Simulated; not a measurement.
**RaMg₃ in the AuCu3-type structure**

Level of theory: DFT, PBEsol, scalar-relativistic, no spin polarisation; plane waves to 600 eV with PAW datasets, 6×6×6 k-mesh, Gaussian smearing of 0.05 eV. The datasets are the program's generated set soft_2.

```yaml
crystal:
  lattice:
    - [5.14031, 0.00000, 0.00000]
    - [0.00000, 5.14031, 0.00000]
    - [0.00000, 0.00000, 5.14031]
  atoms:
    - { symbol: Ra, position: [0.00000, 0.00000, 0.00000] }
    - { symbol: Mg, position: [0.00000, 0.50000, 0.50000] }
    - { symbol: Mg, position: [0.50000, 0.50000, 0.00000] }
    - { symbol: Mg, position: [0.50000, 0.00000, 0.50000] }
```

The start was a prototype's sites filled with these elements, not a measured cell.

Path: Γ–X–M–Γ–R–X | R–M, with Γ = (0.000, 0.000, 0.000), X = (0.000, 0.500, 0.000), M = (0.500, 0.500, 0.000), R = (0.500, 0.500, 0.500) in reciprocal vectors of the calculation's cell.

Task: Is it a metal or an insulator, and if it has a gap, where are the band edges on this path?

Result: A metal: bands cross the Fermi level.

Bands as a text map, energy in eV from the Fermi level (dashes), each leg drawn with the same width:
```
  2.86 |  ****   * *   **   *  **        *     *     
  2.57 |***    **   **  *    ** *  * *   ***  *    * 
  2.29 |*  ******  ***** *  ***          * * *      *
  2.00 |    *   ****  *    *   *    *       *       *
  1.71 |     *   **       **            * *        * 
  1.43 |     *    *     * *      *        *          
  1.14 |    * * *  *     ***                      *  
  0.86 |   *   *    *****   * **       * * *       **
  0.57 |***         ** **  ***  *     *         ***  
  0.29 |   **     **     ** * *  ******     ****     
  0.00 |-----*****-------***-------*-*-*****--*-*----
 -0.29 |      *****                    *  **         
 -0.57 |    **   * *    *      *      *        *     
 -0.86 |  **        *             **     *      *    
 -1.14 |**        *    *   *******   *        *      
 -1.43 |  *        * *    **    *   *   *   **   *   
 -1.71 |   *        *******      *     *          ***
 -2.00 |                 *        *   *         ***  
 -2.29 |    *        * **          ****     ****     
 -2.57 |     *      *              * * *      *      
 -2.86 |           *                  * *      **    
 -3.14 |      *   *  **           *    **        ****
 -3.43 |       ******  *                 ***         
 -3.71 |       **       *        *        **         
 -4.00 |      *          *                           
 -4.29 |     *                  *                    
 -4.57 |    *             *                          
 -4.86 |   *               *   *                     
        Γ      X      M      Γ      R      XR       M
```

These numbers lack spin–orbit coupling.

The PBEsol single point behind this (4 atoms in its input) took 30 s (wall time) on 4 threads (processor not recorded). The program was a development build.
